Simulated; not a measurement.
PaRhSi (BaPtSb-type structure)

The computed numbers are results of PBEsol, scalar-relativistic (collinear spin) in a plane-wave PAW code at 420 eV, 8×8×10 k-mesh, Gaussian smearing of 0.05 eV; PAW files: the program's generated set soft_2.

```
Pa Rh Si
1.0
     4.27283    0.00000    0.00000
    -2.13641    3.70038    0.00000
     0.00000    0.00000    3.39820
Pa Rh Si
1 1 1
Direct
  0.00000 0.00000 0.00000
  0.66667 0.33333 0.50000
  0.33333 0.66667 0.50000
```

The start was a prototype's sites filled with these elements, not a measured cell.

Magnetic state: non-magnetic, site spin moments none.

The cell above was scaled in volume, and shape and atoms were relaxed at each volume within its symmetry. Energies are counted from the cell above.

Cell and atoms are those of this level's equilibrium.

```json
{"V (Å³/atom)": "17.193", "ΔE (meV/atom)": "15.10", "P from the stress (GPa)": "6.95"}
{"V (Å³/atom)": "17.552", "ΔE (meV/atom)": "3.65", "P from the stress (GPa)": "3.30"}
{"V (Å³/atom)": "17.910", "ΔE (meV/atom)": "0.00", "P from the stress (GPa)": "0.03"}
{"V (Å³/atom)": "18.268", "ΔE (meV/atom)": "3.40", "P from the stress (GPa)": "-2.91"}
{"V (Å³/atom)": "18.626", "ΔE (meV/atom)": "13.11", "P from the stress (GPa)": "-5.60"}
```

Task: Do the energies and the pressures agree? Compare −ΔE/ΔV between neighbouring points (1 meV/Å³ = 0.1602 GPa) with the mean of their pressures.

Result: 
```tsv
interval (Å³/atom)	−ΔE/ΔV (GPa)	mean P (GPa)
17.19 to 17.55	5.1	5.1
17.55 to 17.91	1.6	1.7
17.91 to 18.27	-1.5	-1.4
18.27 to 18.63	-4.3	-4.3
```
They differ by 0.09 GPa at most.

Task: What do the two routes give for V0, B0 and B0′?

Result: A third-order Birch–Murnaghan fit of the energies: V0 = 17.91 Å³/atom, B0 = 157 GPa, B0′ = 4.2. A polynomial of P in ln V, with B = −dP/d ln V at P = 0: V0 = 17.91 Å³/atom, B0 = 155 GPa, B0′ = 4.2.

B0·V0 = 157.0 GPa × 17.91 Å³ = 17.55 eV/atom sets the scale: near the minimum ΔE ≈ ½ B0 V0 x², with x = V/V0 − 1, and a pressure of 1.6 GPa squeezes the volume by about 1 %. At the ends of the curve: x = −4.0 % predicts 14.1 meV/atom and the run gives 15.1; x = +4.0 % predicts 14.0 meV/atom and the run gives 13.1. The lopsidedness is anharmonic: atoms resist being pushed together more than being pulled apart.

Spin–orbit coupling, which matters for such heavy elements, is left out. The starting moments died out; a magnetic state reached from other starts isn't excluded. The run is a metal.

Time and hardware: 5 of the runs behind this (inputs of 3 atoms) took 11 to 14 s of wall time each (median 13 s), on 4 threads (processor not recorded). The program was a development build.
